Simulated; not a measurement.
Starting cell, MoP (WC type, space group P-6m2):

```
MoP
1.0
    6.48160     0.00000     0.00000
   -1.62040     2.80662     0.00000
    0.00000     0.00000     3.19537
Mo P
2 2
Cartesian
  6.48160   0.00000   0.00000
  1.62040   2.80662   0.00000
  1.62040   0.93554   1.59769
  4.86120   0.93554   1.59769
```

A phonon eigenvector at M = (0.5, 0.0, 0.0) is frozen into this cell: atom i moves by Q times the vector below, so Q is the largest atomic displacement, in Å. The cell is held. (q is in reciprocal vectors of the primitive cell; the cell shown is doubled to hold the pattern.)

```json
[
 {"atom": "Mo1", "x": "0.486", "y": "-0.842", "z": "0.000"},
 {"atom": "Mo2", "x": "-0.486", "y": "0.842", "z": "0.000"},
 {"atom": "P3", "x": "-0.500", "y": "0.866", "z": "0.000"},
 {"atom": "P4", "x": "0.500", "y": "-0.866", "z": "0.000"}
]
```

Computed with PBE (plane waves to 420 eV, PAW, scalar-relativistic). k mesh 8×16×15 (Γ-centred), Fermi-Dirac smearing 0.05 eV. With partly filled bands, energies and forces of such displacements shift with the k mesh and the smearing. MoP is run without spin polarisation. MoP was relaxed with its symmetry unable to fall.

| Q (Å) | −dE/dQ from forces (eV/Å) |
|---|---|
| -0.100 | 1.379 |
| -0.083 | 1.145 |
| -0.067 | 0.913 |
| -0.050 | 0.682 |
| -0.033 | 0.453 |
| -0.017 | 0.226 |
| 0.000 | 0.000 |
| 0.017 | -0.226 |
| 0.033 | -0.453 |
| 0.050 | -0.682 |
| 0.067 | -0.913 |
| 0.083 | -1.145 |
| 0.100 | -1.379 |

### Question
What harmonic wavenumber does the curvature at Q = 0 give?

### Answer
123 cm⁻¹. E″ = 13.56 eV/Å², M = Σ mᵢ|uᵢ|² = 243.4 u, ν̃ = 521.5·√(|E″|/M).

(For displaced atoms, the force is minus the slope of the energy, and its curvature is a force constant, which sets phonon frequencies.)
